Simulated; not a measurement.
ZrMo₂ (cubic Laves (MgCu2 type), Fd-3m) at seven volumes, PBE (plane waves, PAW), scaled uniformly. One row is withheld.

```tsv
V (Å³/atom)	P (GPa)
16.717	21.41
17.269	13.20
17.820	6.12
18.371	0.00
18.922	-5.28
19.473	?
20.024	-13.73
```

Question: Fit the shown pressures and predict the withheld one.

Answer: P = (3/2)B₀(x^(7/2) − x^(5/2))[1 + (3/4)(B′ − 4)(x − 1)] with x = (V₀/V)^(2/3). Least squares on the six rows gives V₀ = 18.372 Å³/atom, B₀ = 189 GPa, B′ = 3.91. At V = 19.473, x = 0.9619 and P = -9.82 GPa. The run itself gave -9.82 GPa.

The first step of the workflow began from a Materials Project structure, measured or hypothetical; the Crystallography Open Database files this formula in space group No. 227, but the cells were not matched. Its standing as an ambient phase is unchecked. Symmetry was held in the PBE relaxation; of distortions, only those at the zone centre were tested. No spin polarisation was allowed.

Potentials: the later of the program's two PAW sets.
